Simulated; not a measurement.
As:
```
CELL_PARAMETERS angstrom
      5.33241     0.00000     0.00000
      0.00000     5.33241     0.00000
      0.00000     0.00000    29.00000
ATOMIC_POSITIONS crystal
  As 0.76125 0.50000 0.52618
  As 0.23875 0.50000 0.52618
  As 0.50000 0.76125 0.47382
  As 0.50000 0.23875 0.47382
```
The layer is periodic in x and y and isolated along z.

Relaxed with r²SCAN+D4. Special points in fractions of this cell's reciprocal vectors: M (0.500, 0.500, 0.000); Γ (0.000, 0.000, 0.000); X (0.000, 0.500, 0.000).

List the band energies nearest the valence-band maximum at these points for the unnamed program at the r²SCAN+D4 level (PAW).

In eV from the valence-band maximum; about four levels below and three above (degenerate sets whole), none deeper than 8.9 eV; points with the same levels are listed once.

```tsv
k	below	above
M	-3.09 -3.09 -0.94 0.00 0.00	0.22 1.17 1.33
Γ	-1.83 -1.83 -1.36 -1.33	2.11 2.75 2.75
X	-2.40 -1.47 -1.22 -0.05	0.72 1.46 2.93
```

Space group P-4m2. The layer was typed in or built on a layer type; whether it exists free-standing was not checked. Symmetry was held in the r²SCAN+D4 relaxation; whether a distortion lowers the energy is not shown. Spin–orbit coupling is left out wherever it is not named.

Potentials: the later of the program's two PAW sets.
